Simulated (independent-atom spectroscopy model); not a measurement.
## Ta₂Se: photoelectron survey

Material: Ta₂Se, density 13.073 g/cm³ (from a cell in the Crystallography Open Database). Peak areas are calculated for a homogeneous solid (computed cross sections, dipole angular factors, TPP-2M paths, tabulated binding energies of the elements, no chemical shifts). The TPP-2M gap parameter is set to 0, which shortens the paths if the solid is an insulator. Listed are full shells bound by more than 14 eV, with kinetic energy above 150 eV and area above 1 % of the strongest (a doublet is listed only if both partners pass the cuts on binding and kinetic energy, and then whole if its stronger partner passes 1 %); Auger lines and the 2s levels of N, O and F are left out, and shallow levels are bands in real solids.

Conditions: photon energy 1486.7 eV, 60° between source and analyser.

| binding energy (eV) | assignment | relative intensity |
| --- | --- | --- |
| 21.6 | Ta 4f7/2 | 56.9 |
| 23.5 | Ta 4f5/2 | 44.8 |
| 32.7 | Ta 5p3/2 | 9.3 |
| 42.2 | Ta 5p1/2 | 4.2 |
| 54.6 | Se 3d5/2 | 7.9 |
| 55.5 | Se 3d3/2 | 5.4 |
| 69.7 | Ta 5s | 4.4 |
| 160.7 | Se 3p3/2 | 17.1 |
| 166.5 | Se 3p1/2 | 8.8 |
| 226.4 | Ta 4d5/2 | 100.0 |
| 229.6 | Se 3s | 8.1 |
| 237.9 | Ta 4d3/2 | 68.6 |
| 400.9 | Ta 4p3/2 | 49.8 |
| 463.4 | Ta 4p1/2 | 19.7 |
| 563.4 | Ta 4s | 16.2 |

Question: How do the shares of the listed intensity compare with the atomic fractions?

Answer: Ta: 88.7 % of the intensity, 66.7 % of the atoms; Se: 11.3 % of the intensity, 33.3 % of the atoms. Subshell cross sections and mean free paths differ from peak to peak.
